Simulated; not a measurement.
Input file for the program:

Input:
```yaml
crystal:
  lattice:
    - [2.8471043959, 0.0, 0.0]
    - [0.0, 2.8471043959, 0.0]
    - [0.0, 0.0, 5.2351987221]
  atoms:
    - { symbol: Si, position: [0.5, 0.5, 0.7208562293] }
    - { symbol: Si, position: [0.5, 0.5, 0.2791437707] }
    - { symbol: Ru, position: [0.0, 0.0, 0.0] }
kpoints:
  mp_grid: { grid: [14, 14, 8] }
basis: { xc_grid: 2 }
hamiltonian:
  xc: pbesol
  pseudopotentials: { kind: paw }
scf:
  occupations: { method: gaussian, width: 0.05 }
relax:
  f_tol: 0.002
  max_steps: 60
  cell: { stress_tol: 0.015 }
output: { eigenvalues: true }
```

Output (shortened):

```
Pseudopotential: Si, paw, valence charge 4
Pseudopotential: Ru, paw, valence charge 16
Functional definition: PBEsol
Crystal: 3 atoms, lattice volume = 42.437 Å³
Basis set: ecut = 420 eV, 813 PW (Γ), exchange–correlation on 40×40×72 points (8 copies of the dense FFT grid, shifted against one another)
Bands: 16, of which v1, the nominal top of the filled ones, is band 12 counted from 1 (11 counted from 0)
Symmetry: 16 space group operations
Space group: P4/mmm (ITA 123), of the structure as read, at distance tolerance 3.5e-5 Å
k-points: 180 of 1568
SCF iter   1: F=—  HF=-7060.948754 eV  |F-HF|=—  |Δ(HF+E_count)|=         —  Δρ=6.52e-3  dr2=1.12e-2  ethr=1.77e-3  ⟨swp⟩=5.4  Hψ=15566  notcnv=0
preconditioner: auto → none
SCF iter   2: F=—  HF=-7060.945436 eV  |F-HF|=—  |Δ(HF+E_count)|=   3.32e-3  Δρ=2.78e-3  dr2=1.43e-3  ethr=4.65e-5  ⟨swp⟩=2.2  Hψ=5580  notcnv=0
SCF iter   3: F=—  HF=-7060.945104 eV  |F-HF|=—  |Δ(HF+E_count)|=   3.32e-4  Δρ=6.26e-4  dr2=1.17e-4  ethr=5.95e-6  ⟨swp⟩=2.6  Hψ=4835  notcnv=0
SCF iter   4: F=—  HF=-7060.945078 eV  |F-HF|=—  |Δ(HF+E_count)|=   2.61e-5  Δρ=1.82e-4  dr2=4.30e-6  ethr=4.86e-7  ⟨swp⟩=2.0  Hψ=4185  notcnv=0
SCF iter   5: F=—  HF=-7060.945132 eV  |F-HF|=—  |Δ(HF+E_count)|=   5.48e-5  Δρ=2.90e-5  dr2=1.41e-7  ethr=1.79e-8  ⟨swp⟩=2.3  Hψ=4813  notcnv=0
SCF iter   6: F=-7060.945132 eV  HF=-7060.945132 eV  |F-HF|=6.82e-11  |Δ(HF+E_count)|=   3.09e-8  Δρ=3.39e-6  dr2=2.14e-9  ethr=4.17e-10  ⟨swp⟩=4.9  Hψ=11920  notcnv=0
SCF 1 converged in 6 iterations: F = -7060.945132 eV  dr2 = 2.14e-9
relax step   1: F+E_penalty+E_count = -7060.94513247 eV  Δ(F+E_penalty+E_count) = +0.000e0 eV  max|allowed force component| = 6.740e-3 eV/Å  Δτ_max = 0.0000 Å  P = +0.091 GPa  Ω = 42.437 Å³  (6 SCF iters, dr2 threshold 1.00e-7 eV, accepted)
Crystal: 3 atoms, lattice volume = 42.461 Å³
iter 1 solved again at ethr=6.58e-9 eV; its pass at ethr=3.10e-3 eV (dr2=1.58e-6 eV) is discarded
SCF iter   1: F=—  HF=-7060.945079 eV  |F-HF|=—  |Δ(HF+E_count)|=         —  Δρ=6.54e-5  dr2=1.60e-6  ethr=6.58e-9  ⟨swp⟩=2.1  Hψ=16797  notcnv=0
preconditioner: auto → none
SCF iter   2: F=—  HF=-7060.945133 eV  |F-HF|=—  |Δ(HF+E_count)|=   5.41e-5  Δρ=2.40e-5  dr2=1.77e-7  ethr=6.58e-9  ⟨swp⟩=2.4  Hψ=4301  notcnv=0
iter 3 did not close the SCF: its close was put off for the readings that it lacked (scf_convergence_deferred on its scf_iter line)
SCF iter   3: F=-7060.945133 eV  HF=-7060.945133 eV  |F-HF|=1.14e-8  |Δ(HF+E_count)|=   3.28e-8  Δρ=6.49e-6  dr2=1.81e-8  ethr=7.37e-10  ⟨swp⟩=2.5  Hψ=4350  notcnv=0
iter 4 did not close the SCF: its close was put off for the readings that it lacked (scf_convergence_deferred on its scf_iter line)
SCF iter   4: F=-7060.945133 eV  HF=-7060.945133 eV  |F-HF|=2.09e-11  |Δ(HF+E_count)|=   4.66e-9  Δρ=1.39e-6  dr2=3.53e-10  ethr=7.53e-11  ⟨swp⟩=2.0  Hψ=4124  notcnv=0
iter 5 did not close the SCF: its close was put off for the readings that it lacked (scf_convergence_deferred on its scf_iter line)
SCF iter   5: F=-7060.945133 eV  HF=-7060.945133 eV  |F-HF|=1.82e-12  |Δ(HF+E_count)|=  4.00e-11  Δρ=1.94e-7  dr2=6.50e-12  ethr=1.47e-12  ⟨swp⟩=2.4  Hψ=4468  notcnv=0
SCF iter   6: F=-7060.945133 eV  HF=-7060.945133 eV  |F-HF|=3.64e-12  |Δ(HF+E_count)|=  1.82e-12  Δρ=3.82e-8  dr2=6.85e-13  ethr=1.00e-12  ⟨swp⟩=1.0  Hψ=6480  notcnv=0
SCF 2 converged in 6 iterations: F = -7060.945133 eV  dr2 = 6.85e-13
relax step   2: F+E_penalty+E_count = -7060.94513327 eV  Δ(F+E_penalty+E_count) = -8.053e-7 eV  max|allowed force component| = 1.820e-4 eV/Å  Δτ_max = 0.0004 Å  P = -0.005 GPa  Ω = 42.461 Å³  energy of the carried Pulay correction = -6.159e-6 eV  (6 SCF …
Crystal: 3 atoms, lattice volume = 42.459 Å³
iter 1 solved again at ethr=6.74e-10 eV; its pass at ethr=3.10e-3 eV (dr2=1.62e-7 eV) is discarded
SCF iter   1: F=—  HF=-7060.945081 eV  |F-HF|=—  |Δ(HF+E_count)|=         —  Δρ=2.02e-5  dr2=2.05e-7  ethr=6.74e-10  ⟨swp⟩=2.8  Hψ=17053  notcnv=0
preconditioner: auto → none
SCF iter   2: F=—  HF=-7060.945135 eV  |F-HF|=—  |Δ(HF+E_count)|=   5.44e-5  Δρ=8.20e-6  dr2=8.85e-9  ethr=6.74e-10  ⟨swp⟩=2.0  Hψ=4248  notcnv=0
iter 3 did not close the SCF: its close was put off for the readings that it lacked (scf_convergence_deferred on its scf_iter line)
SCF iter   3: F=-7060.945135 eV  HF=-7060.945135 eV  |F-HF|=1.98e-10  |Δ(HF+E_count)|=   1.20e-9  Δρ=3.18e-6  dr2=1.15e-9  ethr=3.69e-11  ⟨swp⟩=2.6  Hψ=4842  notcnv=0
iter 4 did not close the SCF: its close was put off for the readings that it lacked (scf_convergence_deferred on its scf_iter line)
SCF iter   4: F=-7060.945135 eV  HF=-7060.945135 eV  |F-HF|=1.91e-11  |Δ(HF+E_count)|=  7.73e-11  Δρ=6.68e-7  dr2=6.93e-11  ethr=4.80e-12  ⟨swp⟩=2.6  Hψ=4762  notcnv=0
iter 5 did not close the SCF: its close was put off for the readings that it lacked (scf_convergence_deferred on its scf_iter line)
SCF iter   5: F=-7060.945135 eV  HF=-7060.945135 eV  |F-HF|=1.82e-12  |Δ(HF+E_count)|=  2.73e-12  Δρ=5.01e-8  dr2=6.17e-13  ethr=1.00e-12  ⟨swp⟩=1.0  Hψ=2880  notcnv=0
SCF iter   6: F=-7060.945135 eV  HF=-7060.945135 eV  |F-HF|=9.09e-13  |Δ(HF+E_count)|=  9.09e-13  Δρ=8.19e-9  dr2=1.92e-14  ethr=1.00e-12  ⟨swp⟩=1.2  Hψ=6551  notcnv=0
SCF 3 converged in 6 iterations: F = -7060.945135 eV  dr2 = 1.92e-14
relax step   3: F+E_penalty+E_count = -7060.94513522 eV  Δ(F+E_penalty+E_count) = -1.942e-6 eV  max|allowed force component| = 7.122e-4 eV/Å  Δτ_max = 0.0001 Å  P = +0.001 GPa  Ω = 42.459 Å³  energy of the carried Pulay correction = -5.554e-6 eV  (6 SCF …
Crystal: 3 atoms, lattice volume = 42.459 Å³
iter 1 solved again at ethr=1.48e-7 eV; its pass at ethr=3.10e-3 eV (dr2=3.54e-5 eV) is discarded
SCF iter   1: F=—  HF=-7060.945087 eV  |F-HF|=—  |Δ(HF+E_count)|=         —  Δρ=2.01e-6  dr2=1.04e-9  ethr=1.48e-7  ⟨swp⟩=3.1  Hψ=23789  notcnv=0
preconditioner: auto → none
SCF iter   2: F=—  HF=-7060.945141 eV  |F-HF|=—  |Δ(HF+E_count)|=   5.41e-5  Δρ=1.25e-6  dr2=4.85e-10  ethr=4.35e-12  ⟨swp⟩=3.3  Hψ=7155  notcnv=0
SCF iter   3: F=—  HF=-7060.945141 eV  |F-HF|=—  |Δ(HF+E_count)|=  6.46e-11  Δρ=8.05e-7  dr2=1.74e-10  ethr=2.02e-12  ⟨swp⟩=1.0  Hψ=2880  notcnv=0
SCF iter   4: F=—  HF=-7060.945141 eV  |F-HF|=—  |Δ(HF+E_count)|=  1.73e-11  Δρ=2.83e-7  dr2=1.85e-11  ethr=1.00e-12  ⟨swp⟩=1.2  Hψ=2944  notcnv=0
iter 5 did not close the SCF: its close was put off for the readings that it lacked (scf_convergence_deferred on its scf_iter line)
SCF iter   5: F=-7060.945141 eV  HF=-7060.945141 eV  |F-HF|=3.64e-12  |Δ(HF+E_count)|=  9.09e-13  Δρ=3.56e-8  dr2=5.97e-13  ethr=1.00e-12  ⟨swp⟩=1.0  Hψ=2880  notcnv=0
iter 6 did not close the SCF: its close was put off for the readings that it lacked (scf_convergence_deferred on its scf_iter line)
SCF iter   6: F=-7060.945141 eV  HF=-7060.945141 eV  |F-HF|=0.00e0  |Δ(HF+E_count)|=    0.00e0  Δρ=1.06e-8  dr2=6.09e-14  ethr=1.00e-12  ⟨swp⟩=1.0  Hψ=2880  notcnv=0
iter 7 did not close the SCF: its close was put off for the readings that it lacked (scf_convergence_deferred on its scf_iter line)
SCF iter   7: F=-7060.945141 eV  HF=-7060.945141 eV  |F-HF|=0.00e0  |Δ(HF+E_count)|=    0.00e0  Δρ=7.16e-9  dr2=2.25e-14  ethr=1.00e-12  ⟨swp⟩=1.0  Hψ=2880  notcnv=0
iter 8 did not close the SCF: its close was put off for the readings that it lacked (scf_convergence_deferred on its scf_iter line)
SCF iter   8: F=-7060.945141 eV  HF=-7060.945141 eV  |F-HF|=1.82e-12  |Δ(HF+E_count)|=    0.00e0  Δρ=2.55e-9  dr2=1.45e-15  ethr=1.00e-12  ⟨swp⟩=1.0  Hψ=2880  notcnv=0
SCF iter   9: F=-7060.945141 eV  HF=-7060.945141 eV  |F-HF|=9.09e-13  |Δ(HF+E_count)|=  9.09e-13  Δρ=1.64e-9  dr2=7.88e-16  ethr=1.00e-12  ⟨swp⟩=2.0  Hψ=8345  notcnv=0
SCF 4 converged in 9 iterations: F = -7060.945141 eV  dr2 = 7.88e-16
relax step   4: F+E_penalty+E_count = -7060.94514084 eV  Δ(F+E_penalty+E_count) = -5.619e-6 eV  max|allowed force component| = 7.148e-4 eV/Å  Δτ_max = 0.0000 Å  P = +0.001 GPa  Ω = 42.459 Å³  stress off target by 7.88e-3 GPa  SCF on the basis re-selected at …
basis re-selected at this cell: Δ(F+E_penalty+E_count) = -5.619e-6 eV, ΔP = +0.000 GPa vs the last step
the relaxation is at rest under the 16 symmetry operations that the run kept from its start: a minimum is not shown …
SCF converged after 9 iterations
Stability not checked: this state was not tested for a lower state beside it, because too few of the mixer's solves of this state at the end of the SCF gave a …
Free energy (F): -7060.945141 eV
Harris-Foulkes:  -7060.945141 eV  (|F-HF|=9.09e-13)
Internal energy: -7060.944441 eV  (E = F + TS)
E sigma→0 (E₀):  -7060.944791 eV
Entropy (-TS):   -0.000700 eV (-0.233 meV/atom)
Fermi energy:    14.908688 eV
--- Per-component energies (eV) ---
  E_band       = -129.574016
  E_kinetic    = 603.962229
  E_local      = -2452.933583  (includes V_loc(G=0)·N_el)
  E_nonlocal   = 395.831069
  E_hartree    = 944.628679
  E_xc         = -302.726902
  E_vxc        = -337.542941  (∫ρ·V_xc dr)
  E_paw        = -4397.776630  (= ΣΔE_a)
  E_vpaw       = -228.147958  (= ΣTr[D̂ρ^β])
  E_aug_tail   = -0.000187  (compensation charges beyond the density's cutoff)
  E_ewald      = -1852.245531
  E_core_change = 0.316417  (= ΣΔE_core)
  E_smearing   = -0.000700  (= −TS)
  E_closure    = 0.000000  (closes the sum)
  Σ components = -7060.945141   (vs F -7060.945141, Δ=0.00e0)
  [band-id]    e_kinetic+e_local+e_nonlocal+2·e_hartree+e_vxc+e_vpaw+e_augmentation_tail = -129.574015   (vs E_band -129.574016, Δ=9.44e-7)
--- Forces (eV/Å), atoms counted from 1 ---
  atom   1  Si     0.00000000     0.00000000     0.00071479
  atom   2  Si     0.00000000     0.00000000    -0.00071479
  atom   3  Ru     0.00000000     0.00000000     0.00000000
  max |Σ_I F_I| component: 1.08e-19 eV/Å
--- Stress (GPa, compression-positive) ---
       -0.002000       0.000000       0.000000
        0.000000      -0.002000       0.000000
        0.000000       0.000000       0.007879
  P = ⅓ Tr σ = 0.0013 GPa (0.013 kbar)
--- Band table (eV; the first three rows and the last of 180) ---
  k-point 0: bands = ["-58.1827", "-28.1763", "-28.1763", "-28.1748", "1.6214", "6.4603", "6.9202", "9.5974", "12.4991", "12.4991", "12.7023", "14.0081", "18.1275", "18.1275", "20.9539", "21.8901"]
  k-point 1: bands = ["-58.1827", "-28.1763", "-28.1763", "-28.1748", "1.7096", "5.6044", "7.7928", "9.6000", "12.4858", "12.4858", "12.7129", "14.0083", "18.2486", "18.2486", "20.5323", "21.1949"]
  k-point 2: bands = ["-58.1827", "-28.1763", "-28.1763", "-28.1749", "1.9725", "4.6285", "8.7786", "9.6062", "12.4543", "12.4543", "12.7396", "14.0087", "18.5944", "18.5944", "19.6585", "20.6625"]
  k-point 179: bands = ["-58.1215", "-28.4839", "-28.4839", "-28.0932", "5.9317", "8.5001", "8.5001", "9.1082", "12.1789", "12.1789", "12.6127", "15.3134", "15.3134", "15.5705", "16.4092", "17.1215"]
--- Relaxed structure (3 steps of the walk, 3 accepted, 1 SCFs on fresh bases) ---
  F+E_penalty+E_count = -7060.94514084 eV   max|allowed force component| = 7.148e-4 eV/Å   (the final SCF, on the basis selected at the relaxed cell)
  cell:  # Å, volume = 42.4587 Å³
    - [2.8477058089465794, 0.0, 0.0]
    - [0.0, 2.8477058089465794, 0.0]
    - [0.0, 0.0, 5.235719059502428]
  atoms:
    - { symbol: Si, position: [0.49999999999999994, 0.49999999999999994, 0.7209123980019998] }
    - { symbol: Si, position: [0.49999999999999994, 0.49999999999999994, 0.27908760199799987] }
    - { symbol: Ru, position: [0.0, 0.0, 0.0] }
```

Cost: around 28 core-seconds (rough) on shared cores.

The first step of the workflow began from a Materials Project structure, measured or hypothetical; the Crystallography Open Database copy checked does not list it. Whether it is the stable phase at ambient conditions was not checked. Symmetry was held in the PBEsol relaxation; whether a distortion lowers the energy is not shown. The run is not spin-polarised. Scalar-relativistic: spin–orbit coupling is off unless named, which matters more the heavier the elements.

Potentials: the later of the program's two PAW sets.

The program is a plane-wave DFT code.
